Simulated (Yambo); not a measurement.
Yambo run on Ga$_{2}$AsP (space group R3m, No. 160). The wavefunctions come from this Quantum ESPRESSO step (PBE, PseudoDojo stringent norm-conserving files, scalar-relativistic):

```
&CONTROL
  calculation = 'nscf'
  pseudo_dir = './pseudo'
  outdir = './out'
/
&SYSTEM
  ibrav = 0
  nat = 4
  ntyp = 3
  ecutwfc = 114.0
  ecutrho = 456.0
  occupations = 'fixed'
  force_symmorphic = .true.
  nbnd = 256
/
&ELECTRONS
  conv_thr = 4e-09
  diago_full_acc = .true.
  diago_thr_init = 1e-08
/
ATOMIC_SPECIES
P 30.9738 P.upf
Ga 69.7230 Ga.upf
As 74.9216 As.upf
CELL_PARAMETERS angstrom
  1.962407481788   1.132996487870   6.405307047000
 -1.962407481788   1.132996487870   6.405307047000
  0.000000000000  -2.265992975741   6.405307047000
ATOMIC_POSITIONS crystal
P   0.374880164000   0.374880164000   0.374880164000
Ga   0.002499488100   0.002499488100   0.002499488100
Ga   0.497469724900   0.497469724900   0.497469724900
As   0.875147623100   0.875147623100   0.875147623100
K_POINTS automatic
4 4 4 0 0 0
```

Yambo input:

```
rim_cut
gw0
dyson
el_el_corr
HF_and_locXC
ppa
em1d
RandQpts= 1000000
RandGvec= 1 Ry
EXXRLvcs= 114 Ry
VXCRLvcs= 456 Ry
Chimod= "HARTREE"
% BndsRnXp
 13 | 255 |
%
NGsBlkXp= 12 Ry
% LongDrXp
 1.0 | 1.0 | 1.0 |
%
PPAPntXp= 27.2114 eV
% GbndRnge
 1 | 255 |
%
GTermKind= "BG"
DysSolver= "n"
ExtendOut
% QPkrange
 1 | 1 | 35 | 36 |
 3 | 3 | 35 | 36 |
 7 | 7 | 35 | 36 |
 13 | 13 | 35 | 36 |
%
```

k points by index: 1 = Γ, 3 = L, 7 = F, 13 = Z.

Resulting energies as the program prints them:

```
#    K-point    Band    Eo [eV]    E [eV]    E-Eo [eV]    Vxc [eV]    Vnlxc [eV]    Sc|Eo [eV]    Sc|E [eV]    dSc/dw|Eo [eV]    Re(Z)    Im(Z)
#
    1    35    0.000000    -0.586409    -0.586409    -14.10348    -15.79487    0.949725    1.104979    -7.203367    0.790687    -0.001392
    1    36    1.017375    1.125652    0.108278    -12.92900    -8.857847    -3.934494    -3.962875    -7.125785    0.792474    -0.001385
    3    35    -1.893807    -2.553470    -0.659664    -12.91656    -15.31624    1.559438    1.740023    -7.447959    0.785107    -0.001538
    3    36    2.012248    1.986489    -0.025759    -10.66117    -6.612448    -4.080959    -4.074485    -6.869987    0.798421    -0.001408
    7    35    -1.181565    -1.842918    -0.661353    -13.20659    -15.32891    1.280667    1.460968    -7.417460    0.785798    -0.001456
    7    36    1.202632    1.266283    0.063652    -12.22776    -8.411983    -3.736110    -3.752130    -6.837726    0.799178    -0.001364
    13    35    -0.451200    -1.014707    -0.563507    -13.89736    -15.72609    1.116891    1.265224    -7.161852    0.791642    -0.001413
    13    36    1.466765    1.543337    0.076572    -11.87101    -7.683358    -4.091037    -4.111078    -7.111587    0.792801    -0.001410
```
(The two width columns are left out.) Convergence of these settings isn't established.

Spin-orbit coupling is not included.

Geometry relaxed with PBEsol.

The structure is a Materials Project entry; no match was found in the copy of COD used, and its stability was not checked.
